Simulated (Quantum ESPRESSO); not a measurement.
**How field gradients follow strain in K₂NaCl₃ (P-3m1)**

```yaml
crystal:
  lattice:
    - [4.27397, 0.00000, 0.00000]
    - [-2.13699, 3.70137, 0.00000]
    - [0.00000, 0.00000, 10.57067]
  atoms:
    - { symbol: K, position: [0.33333, 0.66667, 0.67902] }
    - { symbol: K, position: [0.66667, 0.33333, 0.32098] }
    - { symbol: Na, position: [0.00000, 0.00000, 0.00000] }
    - { symbol: Cl, position: [0.33333, 0.66667, 0.14299] }
    - { symbol: Cl, position: [0.66667, 0.33333, 0.85701] }
    - { symbol: Cl, position: [0.00000, 0.00000, 0.50000] }
```
The cell comes from the Materials Project (a computed structure). It is K2NaCl3 in P-3m1; whether this form has been observed was not checked. Stability against distortions was not tested.

Isotropic strain: all lattice vectors are scaled together, so the volume changes by about three times as much; fractional positions kept.

Method: field gradients by PBE PAW (JTH datasets; density from pw.x of a modified build of Quantum ESPRESSO, gradients reconstructed from it by a script), 30 Ha, k-mesh 6×6×2 through Γ. Values are those of the named site's first atom. Cores are frozen. Against all-electron runs on small test molecules, this scheme's |Vzz| missed by +10 % on K, −3 to −9 % on Cl. Na had no test against all-electron runs. Static lattice: thermal averaging is not included.

Unchanged cell: Vzz K (a.u.) = -0.068, Vzz Cl1 (a.u.) = -0.068, Vzz Cl2 (a.u.) = 0.087.

**Question.** How do these values move along the path (lattice scale factor: 0.98, 1.02)?

**Answer.** 
| lattice scale factor | Vzz K (a.u.) | Vzz Cl1 (a.u.) | Vzz Cl2 (a.u.) |
|---|---|---|---|
| 0.98 | -0.073 | -0.071 | 0.082 |
| 1 | -0.068 | -0.068 | 0.087 |
| 1.02 | -0.064 | -0.065 | 0.091 |
